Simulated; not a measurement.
Formation energies at 0 K from the unnamed program at the PBEsol level (PAW), against the elements in the same set-up, with no fitted corrections:

```
phase                               ΔH_f (eV/atom)
----------------------------------  --------------
SnO2, rutile                                -1.684
SiO2, P4_32_12 (Si on 4a, O on 8b)          -2.807
SiSn, CsCl type                              0.386
SnO, zinc blende                            -0.785
```

Q: Is SiSnO3, P4mm (Si on 1b, Sn on 1a, O on 1b, O on 2c) stable against these phases and the elements? Estimate its formation energy too.

A: Its ΔH_f is -1.898 eV/atom. The lowest competing mixture is 0.60 SiO2 + 0.30 SnO2 + 0.10 Sn (fractions of atoms) at -2.190 eV/atom, so it lies 292 meV/atom above it and would decompose. The full set behind this holds at least three quarters of the ordered compounds of these elements in the selection from the Crystallography Open Database that was checked; others could change the result.

Constructed cells (a structure type filled with these elements, in neither database checked): SiSnO3, P4mm (Si on 1b, Sn on 1a, O on 1b, O on 2c); SiSn, CsCl type. Typed or built starts, not in the databases checked: SnO, zinc blende. Not the usual ambient phase: SiO2, P4_32_12 (Si on 4a, O on 8b); SnO, zinc blende. Unstable at this level: SiSn, CsCl type; SnO, zinc blende. All cells were relaxed under the symmetry of their starts (and spin orders); stability against distortions was not tested throughout. Scalar-relativistic: spin–orbit coupling is off unless named, which matters more the heavier the elements.

Potentials: the earlier of the program's two PAW sets. The files were generated under PBE; for other functionals the program regenerates the frozen cores, and for LDA and PBEsol the local potential too.

Formation energies count from the lowest solids of the elements computed at the same level, not from gases.
